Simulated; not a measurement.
MoN:
```
MoN
1.0
    0.00000     2.16746     2.16746
    2.16746     0.00000     2.16746
    2.16746     2.16746     0.00000
Mo N
1 1
Direct
  0.50000   0.50000   0.50000
  0.00000   0.00000   0.00000
```

Relaxed with PBE. Special points in fractions of this cell's reciprocal vectors: Γ (0.000, 0.000, 0.000); X (0.500, 0.000, 0.500); U (0.625, 0.250, 0.625); K (0.375, 0.375, 0.750); L (0.500, 0.500, 0.500); W (0.500, 0.250, 0.750).

Problem. List the band energies nearest the Fermi level at these points for PBE in a plane-wave PAW code.

Solution. In eV from the Fermi level; about four levels below and three above (degenerate sets whole), none deeper than 8.9 eV; … stands for higher levels left out; points with the same levels are listed once.

```tsv
k	below	above
Γ	-3.32 -3.32 -3.32 -2.77 -2.77 -2.77	…
X	-6.25 -5.52 -4.18 -4.18	0.35 1.45 1.45
U	-7.20 -6.47 -5.97 -2.37	0.79 1.23 2.99
L	-7.40 -7.40	0.35 0.35 1.22
W	-6.48 -6.48 -0.67 -0.67	1.46 2.34 …
```

Space group Fm-3m (rock salt). The start of the workflow was typed in or built on a structure type; the Crystallography Open Database copy checked does not list it. COD files the formula under space group No. 186, so this cell is another polymorph or a model. Whether it is the stable phase at ambient conditions was not checked. The cell was relaxed with PBE under the symmetry of its start; its stability against distortions is not shown here. The workflow began spin-polarised and lost its moments. Spin–orbit coupling is left out wherever it is not named.

Potentials: the earlier of the program's two PAW sets.
